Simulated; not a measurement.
Structure search for WS₂F

Theory: DFT PBE, scalar-relativistic, plane waves, PAW. All cells share a 420 eV cutoff and Γ-centred k meshes spaced at most about 0.3 Å⁻¹ (about 0.25 or finer for metals, 2π included). No spin polarisation.

Formation energies are uncorrected and refer to the elements' standard structures at the same level (F₂ as a molecule).

All energies are static (0 K, no zero-point motion). The comparison covers the computed candidates alone. Weakly bound directions are ill-defined at this level, which has no dispersion term (Cmcm, P4/nmm), and this can change margins and order among such cells. Spin–orbit coupling, which can matter for W, is left out. In P4/mmm, P6/mmm an odd number of electrons in the primitive cell allows no gap without spin; a larger cell or a magnetic state could open one. A magnetic state wasn't ruled out in cells without spin, among them Cmcm, P4/mmm, P4/nmm, P6/mmm. The reference form of S is held partly by dispersion forces, which this level lacks.

Invented guesses were relaxed alike, and ends that match in structure were merged. ΔE counts from the first row. Coordination counts F or S atoms around W (for each partner element, those within 1.25 times its shortest distance or 1.15 times the sum of covalent radii, where it is the nearest in units of that sum or under 1.3; a plus sign parts groups by distance over the sum of covalent radii). The ends were matched against large subsets of the Crystallography Open Database and the Materials Project, so a missing match doesn't prove that a structure is unreported.

```tsv
#	reached from	type and space group	atoms	Å³/atom	coordination	ΔE (meV/atom)	gap on mesh (eV)	in databases
1	EuIn2Au type (Cmcm)	Cmcm (No. 63)	8	29.5	W 5	0	0.00	no match
2	random cell	P4/mmm (No. 123)	4	21.9	W 6	271	0.00	no match
3	CsAgCl2 type (P4/nmm)	P4/nmm (No. 129)	8	23.3	W 1+5	291	0.00	no match
4	random cell	P6/mmm (No. 191)	4	18.1	W 2	1541	0.00	no match
```

The lowest: Space group Cmcm (No. 63), orthorhombic, a = 3.065 Å, b = 14.850 Å, c = 10.384 Å. W is surrounded by 1 F at 1.85 Å and 4 S at 2.34 Å; S is surrounded by 2 W at 2.34 Å; around F lies 1 W at 1.85 Å. Its energy over the elements is −1.03 eV/atom. Whether it is stable depends on the other phases of the system, which aren't compared here. An observed structure of this formula, if there is one, may be missing.

```
W S F
1.0
     1.53259   -7.42495    0.00000
     1.53259    7.42495    0.00000
     0.00000    0.00000   10.38391
W S F
2 4 2
Cartesian
  1.5326 1.2307 7.7879
  1.5326 -1.2307 2.5960
  1.5326 -5.4538 6.1752
  1.5326 5.4538 4.2087
  1.5326 -5.4538 9.4006
  1.5326 5.4538 0.9833
  1.5326 -0.6151 7.7879
  1.5326 0.6151 2.5960
```

The second: Space group P4/mmm (No. 123), tetragonal, a = 4.635 Å, c = 4.080 Å. W is surrounded by 2 F at 2.04 Å and 4 S at 2.32 Å; S has 2 W at 2.32 Å; around F lie 2 W at 2.04 Å. Counting F or S atoms around W, the first has W 5 and the second has W 6. Cells relaxed within their symmetry can be saddle points.

```cif
data_structure
_symmetry_space_group_name_H-M 'P4/mmm'
_symmetry_Int_Tables_number 123
_cell_length_a 4.6351
_cell_length_b 4.6351
_cell_length_c 4.0802
_cell_angle_alpha 90.000
_cell_angle_beta 90.000
_cell_angle_gamma 90.000
_cell_volume 87.66
loop_
_atom_site_label
_atom_site_type_symbol
_atom_site_symmetry_multiplicity
_atom_site_Wyckoff_symbol
_atom_site_fract_x
_atom_site_fract_y
_atom_site_fract_z
_atom_site_occupancy
W1 W 1 c 0.50000 0.50000 0.00000 1
S1 S 2 f 0.50000 0.00000 0.00000 1
F1 F 1 d 0.50000 0.50000 0.50000 1
```

Some structure types and database cells were kept out of the candidates from the start, so a known form may be missing.
